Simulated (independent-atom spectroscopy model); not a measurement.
# Ion backscattering of Nb₃CoSe₆

Material: Nb₃CoSe₆, density 6.681 g/cm³ (from a DFT-relaxed cell). Calculated for a thin film: kinematic factor at the mean atomic weight, Rutherford cross section in the laboratory frame with L'Ecuyer screening, area = atoms × cross section. Energy loss, isotope splitting and nuclear resonances are left out, resolution is ideal, and atoms about as light as the ion give no peak.

Conditions: 1.5 MeV ⁴He ions, scattering angle 160°.

| energy (keV) | assignment | relative intensity | kinematic factor | cross section (b/sr) |
| --- | --- | --- | --- | --- |
| 1152 | Co | 10.5 | 0.7681 | 1.76 |
| 1232 | Se | 100.0 | 0.8214 | 2.80 |
| 1269 | Nb | 72.7 | 0.8460 | 4.06 |

Task: How do the shares of the listed intensity compare with the atomic fractions?

Result: Se: 54.6 % of the intensity, 60.0 % of the atoms; Nb: 39.7 % of the intensity, 30.0 % of the atoms; Co: 5.7 % of the intensity, 10.0 % of the atoms. The Rutherford cross section grows roughly as Z².
